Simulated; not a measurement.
BN (wurtzite, P6_3mc) at seven volumes, plane-wave PAW LDA, shape and atoms relaxed at each. One row is withheld.

| V (Å³/atom) | P (GPa) | gap on the k-mesh (eV) |
|---|---|---|
| 5.234 | ? | ? |
| 5.407 | 27.78 | 4.78 |
| 5.579 | 12.91 | 4.85 |
| 5.752 | -0.01 | 4.92 |
| 5.924 | -11.24 | 4.99 |
| 6.097 | -21.02 | 5.04 |
| 6.269 | -29.52 | 5.09 |

### Question
Fit the shown pressures and predict the withheld one.

### Answer
Third-order Birch–Murnaghan: P = (3/2)B₀(x^(7/2) − x^(5/2))[1 + (3/4)(B′ − 4)(x − 1)] with x = (V₀/V)^(2/3). Least squares on the six rows gives V₀ = 5.752 Å³/atom, B₀ = 401.4 GPa, B′ = 3.67. At V = 5.234, x = 1.0649 and P = 45.02 GPa. The run itself gave 44.91 GPa.

### Question
Do the same for the gap.

### Answer
A parabola in y = ln(V/V₀) gives E_g = 4.92 + (2.2)y + (-3)y² eV; at y = -0.0944 that is 4.69 eV. The run gave 4.69 eV.

The LDA relaxation kept the symmetry of its start.

Potentials: the earlier of the program's two PAW sets. The files were generated under PBE; for other functionals the program regenerates the frozen cores, and for LDA and PBEsol the local potential too.
